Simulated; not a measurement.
**W started on a C site in diamond, 64 atoms, charge +1**

Computed with DFT, PBEsol, PAW, plane waves.

Command:

```sh
dft run in.yaml --threads 2 --pin off --max-ram 20900MiB --runs-dir r --events-out ev --progress --plain --backend cuda --devices 0, --max-vram 18GiB
```

The input less its lattice and atoms (starting moments on atoms near the defect: 1 μB in all):

```yaml
crystal:
  symmetry: { detect: false }
kpoints:
  mp_grid: { grid: [1, 1, 1], shift: [0.25, 0.25, 0.25] }
hamiltonian:
  xc: pbesol
total_charge: 1
magnetization:
  spin_polarized: true
scf:
  occupations: { method: fermi_dirac, width: 0.01 }
relax:
  f_tol: 0.03
  max_steps: 80
  escape_saddle: false
  adjacent_minimum: "off"
output:
  forces: true
  eigenvalues: true
  populations: true
  charged_corrections: { epsilon: 5.7 }
  write_density: true
  write_potential: true
  elf: true
  volumetric_format: npy
```

Start:

```
C W
1.0
     7.10761    0.00000    0.00000
     0.00000    7.10761    0.00000
     0.00000    0.00000    7.10761
C W
63 1
Direct
  0.00198 0.00067 0.99718
  0.99855 0.99401 0.49648
  0.99998 0.49935 0.99846
  0.99945 0.49834 0.50040
  0.49625 0.99639 0.00071
  0.49748 0.00344 0.50272
  0.50153 0.49935 0.00263
  0.12055 0.12506 0.12095
  0.12624 0.12153 0.62310
  0.12181 0.62518 0.12385
  0.12040 0.62392 0.62022
  0.62663 0.11808 0.12504
  0.63024 0.12861 0.62721
  0.62116 0.62731 0.12225
  0.62991 0.61790 0.62696
  0.24836 0.24276 0.00233
  0.24659 0.25168 0.50120
  0.25043 0.74917 0.00139
  0.25097 0.75023 0.50096
  0.75204 0.25302 0.00320
  0.75085 0.25468 0.50468
  0.74663 0.74653 0.99423
  0.74779 0.74961 0.50298
  0.37233 0.37415 0.12201
  0.37715 0.37565 0.62912
  0.37526 0.87847 0.12154
  0.37078 0.87855 0.62281
  0.87418 0.38021 0.12682
  0.87355 0.37526 0.61793
  0.87529 0.87240 0.12651
  0.86667 0.87594 0.62561
  0.25223 0.99808 0.24943
  0.25382 0.00257 0.74673
  0.24926 0.49672 0.25222
  0.25074 0.50510 0.75137
  0.75053 0.99846 0.24820
  0.75384 0.00081 0.75067
  0.74767 0.49464 0.25063
  0.75009 0.49756 0.74822
  0.37447 0.12690 0.37421
  0.37622 0.12684 0.87694
  0.37139 0.62508 0.37412
  0.37106 0.62139 0.87068
  0.87634 0.12705 0.37463
  0.87556 0.12635 0.87391
  0.87684 0.63025 0.37788
  0.87170 0.63040 0.87813
  0.99822 0.24838 0.24919
  0.00425 0.25316 0.74852
  0.00072 0.75107 0.24995
  0.00622 0.75046 0.74900
  0.49646 0.25232 0.25410
  0.50206 0.24629 0.74928
  0.49651 0.74802 0.24693
  0.49984 0.74863 0.74863
  0.12416 0.37749 0.37572
  0.12133 0.37005 0.87029
  0.12484 0.87599 0.37507
  0.13015 0.87677 0.87448
  0.62957 0.37821 0.37414
  0.62306 0.37264 0.87507
  0.62960 0.88091 0.37391
  0.62133 0.87863 0.87458
  0.49966 0.50311 0.50152
```

Steps:

```json
{"step": "start", "energy less the first (eV)": "0.000", "largest force component (eV/Å)": "17.387"}
{"step": "1", "energy less the first (eV)": "-14.325", "largest force component (eV/Å)": "5.724"}
{"step": "2", "energy less the first (eV)": "-16.743", "largest force component (eV/Å)": "1.157"}
{"step": "3", "energy less the first (eV)": "-16.927", "largest force component (eV/Å)": "0.269"}
{"step": "4", "energy less the first (eV)": "-16.932", "largest force component (eV/Å)": "0.144"}
{"step": "5", "energy less the first (eV)": "-16.935", "largest force component (eV/Å)": "0.098"}
{"step": "6", "energy less the first (eV)": "-16.936", "largest force component (eV/Å)": "0.060"}
{"step": "7", "energy less the first (eV)": "-16.936", "largest force component (eV/Å)": "0.145"}
{"step": "8", "energy less the first (eV)": "-16.936", "largest force component (eV/Å)": "0.145"}
{"step": "9", "energy less the first (eV)": "-16.937", "largest force component (eV/Å)": "0.013"}
```

A structure on the way, about -16.93 eV from the start:

```xyz
64
Lattice="7.1076 0.0000 0.0000 0.0000 7.1076 0.0000 0.0000 0.0000 7.1076" Properties=species:S:1:pos:R:3 pbc="T T T"
C     7.1054    0.0030    7.1076
C     7.1009    7.0992    3.5564
C     7.1006    3.5596    7.0956
C     0.0010    3.5613    3.5583
C     3.5516    0.0012    7.1053
C     3.5561    0.0015    3.5576
C     3.5560    3.5608    7.1064
C     0.8943    0.8965    0.8937
C     0.8534    0.8579    4.4554
C     0.8524    4.4586    0.8538
C     0.8830    4.4463    4.4435
C     4.4537    0.8796    0.8763
C     4.4441    0.8838    4.4438
C     4.4442    4.4465    0.8812
C     4.5478    4.5172    4.5168
C     1.7732    1.7772    0.0133
C     1.7187    1.7299    3.5925
C     1.7696    5.3427    7.0973
C     1.7278    5.3928    3.5449
C     5.3371    1.7778    7.1038
C     5.4065    1.7274    3.5588
C     5.3308    5.3336    7.1018
C     5.3569    5.3546    3.5550
C     2.6661    2.6886    0.8824
C     2.4794    2.4788    4.6893
C     2.6665    6.2582    0.8592
C     2.6620    6.2309    4.4442
C     6.2603    2.6722    0.8546
C     6.2405    2.6644    4.4562
C     6.2153    6.2254    0.8849
C     6.2288    6.2284    4.4395
C     1.7731    0.0166    1.7739
C     1.7698    7.1006    5.3395
C     1.7165    3.5963    1.7251
C     1.7282    3.5481    5.3901
C     5.3369    7.1068    1.7751
C     5.3307    7.1045    5.3303
C     5.4071    3.5617    1.7246
C     5.3576    3.5580    5.3530
C     2.6665    0.8855    2.6851
C     2.6666    0.8625    6.2551
C     2.4766    4.6927    2.4737
C     2.6619    4.4477    6.2284
C     6.2600    0.8577    2.6694
C     6.2156    0.8879    6.2222
C     6.2402    4.4585    2.6613
C     6.2286    4.4423    6.2256
C     0.0142    1.7756    1.7726
C     7.1008    1.7702    5.3444
C     7.1005    5.3476    1.7670
C     7.1039    5.3332    5.3301
C     3.5676    1.7610    1.7577
C     3.5488    1.7315    5.3878
C     3.5482    5.3907    1.7282
C     3.5501    5.3414    5.3386
C     0.8759    2.6788    2.6751
C     0.8594    2.6690    6.2556
C     0.8590    6.2585    2.6655
C     0.8848    6.2213    6.2180
C     4.7385    2.5083    2.5061
C     4.4464    2.6668    6.2306
C     4.4456    6.2328    2.6641
C     4.4422    6.2267    6.2237
W     3.4165    3.4022    3.3962
```

End:

```xyz
64
Lattice="7.1076 0.0000 0.0000 0.0000 7.1076 0.0000 0.0000 0.0000 7.1076" Properties=species:S:1:pos:R:3 pbc="T T T"
C     7.1056    0.0032    0.0002
C     7.1007    7.0984    3.5570
C     7.1008    3.5600    7.0953
C     0.0014    3.5619    3.5588
C     3.5520    0.0011    7.1055
C     3.5562    0.0021    3.5582
C     3.5562    3.5612    7.1066
C     0.8942    0.8969    0.8938
C     0.8531    0.8576    4.4567
C     0.8532    4.4597    0.8546
C     0.8833    4.4468    4.4438
C     4.4550    0.8796    0.8764
C     4.4441    0.8846    4.4440
C     4.4442    4.4471    0.8815
C     4.5386    4.5129    4.5097
C     1.7729    1.7770    0.0135
C     1.7182    1.7298    3.5941
C     1.7700    5.3432    7.0979
C     1.7287    5.3942    3.5463
C     5.3379    1.7784    7.1039
C     5.4081    1.7274    3.5592
C     5.3305    5.3335    7.1013
C     5.3542    5.3528    3.5543
C     2.6667    2.6885    0.8822
C     2.4811    2.4808    4.6930
C     2.6666    6.2591    0.8593
C     2.6618    6.2318    4.4453
C     6.2611    2.6727    0.8545
C     6.2403    2.6647    4.4559
C     6.2157    6.2253    0.8850
C     6.2269    6.2273    4.4395
C     1.7729    0.0166    1.7740
C     1.7699    7.1010    5.3402
C     1.7183    3.5970    1.7268
C     1.7286    3.5492    5.3911
C     5.3378    7.1070    1.7753
C     5.3305    7.1044    5.3304
C     5.4082    3.5623    1.7242
C     5.3541    3.5573    5.3496
C     2.6666    0.8852    2.6855
C     2.6666    0.8626    6.2558
C     2.4809    4.6965    2.4773
C     2.6618    4.4483    6.2287
C     6.2610    0.8577    2.6696
C     6.2157    0.8881    6.2223
C     6.2404    4.4590    2.6616
C     6.2270    4.4426    6.2242
C     0.0148    1.7758    1.7727
C     7.1009    1.7707    5.3449
C     7.1010    5.3479    1.7677
C     7.1035    5.3331    5.3300
C     3.5686    1.7599    1.7570
C     3.5486    1.7313    5.3893
C     3.5486    5.3926    1.7281
C     3.5497    5.3406    5.3376
C     0.8767    2.6793    2.6764
C     0.8594    2.6691    6.2555
C     0.8594    6.2586    2.6661
C     0.8846    6.2215    6.2184
C     4.7441    2.5095    2.5064
C     4.4462    2.6668    6.2305
C     4.4463    6.2337    2.6638
C     4.4416    6.2263    6.2232
W     3.4082    3.3873    3.3837
```

The run converged.

Time: 42 s of wall time on one NVIDIA H100 with 2 processor threads, on a host shared with other runs; peak host memory 1.3 GiB.

Question: How much energy did the relaxation gain, and which atom moved most?

Answer: 16.94 eV in 9 steps, from a start with small random displacements; atom 60 (C) moved 0.36 Å, the median atom 0.04 Å (drift of the whole cell removed).

The moment started at 1 μB and ended at 1.0 μB; no other spin state is shown. The one k point has no symmetry partners, which can distort the end along one axis.
